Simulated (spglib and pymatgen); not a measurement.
Space group I4₁/amd, origin choice 1 (No. 141); a = 4.175 Å, b = 4.175 Å, c = 10.061 Å, α = 90.00°, β = 90.00°, γ = 90.00°

```tsv
atom	site	symmetry	x	y	z
Mg	8e	2mm.	0.0000	0.0000	0.2124
N	4a	-4m2	0.0000	0.0000	0.0000
F	4b	-4m2	0.0000	0.0000	0.5000
```

All N atoms are moved by 0.15 Å along [111], the rest is kept.

Which space group has the crystal after this change?

Monoclinic, point group m (order 2, from 16), Pearson symbol mS16. (No energy is implied.) Sites in one of the equivalent settings:

Space group Cc (No. 9); a = 5.9038 Å, b = 5.9038 Å, c = 5.8325 Å, α = 90.00°, β = 120.41°, γ = 90.00°

```csv
atom,site,symmetry,x,y,z
Mg,4a,1,0.1626,0.3750,0.0753
Mg,4a,1,0.0874,0.1250,0.4247
N,4a,1,0.3750,0.3750,0.4743
F,4a,1,0.3750,0.1250,0.0000
```

Coordinates from mp-7589 of the Materials Project (computed, not measured). Analysis: spglib and pymatgen, 0.01 Å.
